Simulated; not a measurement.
An input (plane waves, PAW) for PaAs3 in the AuCu3-type structure that has something wrong with it:

```yaml
crystal:
  lattice:
    - [4.2427440573, 0.0, 0.0]
    - [0.0, 4.2427440573, 0.0]
    - [0.0, 0.0, 4.2427440573]
  atoms:
    - { symbol: Pa, position: [0.0, 0.0, 0.0], spin: 2.0 }
    - { symbol: As, position: [0.0, 0.5, 0.5] }
    - { symbol: As, position: [0.5, 0.5, 0.0] }
    - { symbol: As, position: [0.5, 0.0, 0.5] }
basis:
  ecutwfc: 420
  ecutrho_ratio: 4
kpoints:
  mp_grid: { grid: [8, 8, 8] }
hamiltonian:
  xc: pbesol
scf:
  occupations: { method: gaussian, width: 0.05 }
  max_iter: 60
output:
  forces: true
  stress: true
```

Launched as:
```sh
dft run input.yaml --threads 4 --pin off --max-ram 4096MiB --backend cpu --events-out ev --progress --plain --runs-dir out
```

Task: What is wrong with it?

Result: A moment without spin polarisation. Against the sound input: magnetization: {"spin_polarized": true} → null; crystal.atoms[0].spin: 2.0 (the cap on iterations is only a precaution).

What the program printed:

```
Error: inconsistent input (magnetization.spin_polarized): false but per-atom `spin:`, `per_species`, `initial_magnetization`, `magnetic_field`, or `spin_locking` is set
```

The input was refused before any iteration.  The run before the change (PBEsol, 420 eV, 8×8×8 mesh) gave:

| run | P (GPa) | gap on the mesh (eV) | cell moment (μB) | largest force component (eV/Å) |
| --- | --- | --- | --- | --- |
| sound | -0.1 | metal | 0.00 | 0.000 |

The structure was built from a prototype; whether the compound forms in it isn't claimed.

Of that run: The starting moments died out; a magnetic state reached from other starts isn't excluded.
